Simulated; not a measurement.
Given:

C:
Space group P4₂/mmc (No. 131); a = 2.5822 Å, b = 2.5822 Å, c = 5.9690 Å, α = 90.00°, β = 90.00°, γ = 90.00°

| atom | site | symmetry | x | y | z |
|---|---|---|---|---|---|
| C | 2e | -4m2 | 0.0000 | 0.0000 | 0.2500 |
| C | 4i | 2mm. | 0.5000 | 0.0000 | 0.1121 |

This is the PBEsol-relaxed structure.

Question: All from PBEsol in a plane-wave PAW code, unless another level is named. Predict the electronic character.

Answer: metallic (no gap).

Question: And the density of states at the Fermi level?

Answer: 0.11 states/eV per atom (mean over ±0.08 eV).

Space group P4_2/mmc. The start of the workflow was typed in or built on a structure type; neither database checked (COD, Materials Project) lists it. It is not the phase usual at ambient conditions (space group No. 194, 227). Symmetry was held in the PBEsol relaxation; of distortions, only those at the zone centre were tested.

Potentials: the earlier of the program's two PAW sets. The files were generated under PBE; for other functionals the program regenerates the frozen cores, and for LDA and PBEsol the local potential too.
